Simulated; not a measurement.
## Notes on PaBr$_{3}$O

```
CELL_PARAMETERS angstrom
0.00000 3.87005 0.00000
8.45343 -1.93503 0.00000
3.74638 0.00000 -8.54667
ATOMIC_POSITIONS crystal
O 0.73100 0.46200 0.57900
O 0.26900 0.53800 0.42100
Pa 0.19600 0.39200 0.68490
Pa 0.80400 0.60800 0.31510
Br 0.33000 0.66000 0.75050
Br 0.67000 0.34000 0.24950
Br 0.61690 0.23380 0.93410
Br 0.38310 0.76620 0.06590
Br 0.04790 0.09580 0.64970
Br 0.95210 0.90420 0.35030
```

Single point with r2SCAN, no spin polarisation. Cutoff 500 eV, PAW datasets, 7×7×3 Γ-centred k mesh, fermi-dirac filling (width 0.1 eV).

Describe some of the short contacts.

O–Pa at 2.15 Å: least valence density 0.85 e/Å³ and ELF 0.37 there. O–O at 2.36 Å: least valence density 0.27 e/Å³ and ELF 0.09 there, a closed-shell (ionic or weak) contact. Br–Pa at 2.57 Å: least valence density 0.64 e/Å³ and ELF 0.43 there. These are pseudo-fields; inside the PAW spheres they differ from the all-electron ones.

Where is the largest force?

The largest is on Pa3 (and as large on other atoms): 1.12 eV/Å, components (-1.04, 0.00, -0.40). It makes 104° with the line to a nearest neighbour, O1 at 2.15 Å.

Is it stable against the elements?

-2.25 eV an atom against the elements' usual phases (free molecules for gases, crystals otherwise, with no correction for O₂ or N₂), so it is bound against them; other compounds may still compete. Relaxing would lower it.

Is there a gap, and of what kind?

The gap is 2.10 eV, indirect (the least direct gap found is 2.10 eV).

Origin: a database entry at a rescaled volume.

The run behind this (10 atoms in its input) took 3.4 min (wall time) on one thread (processor not recorded). The program was a development build.
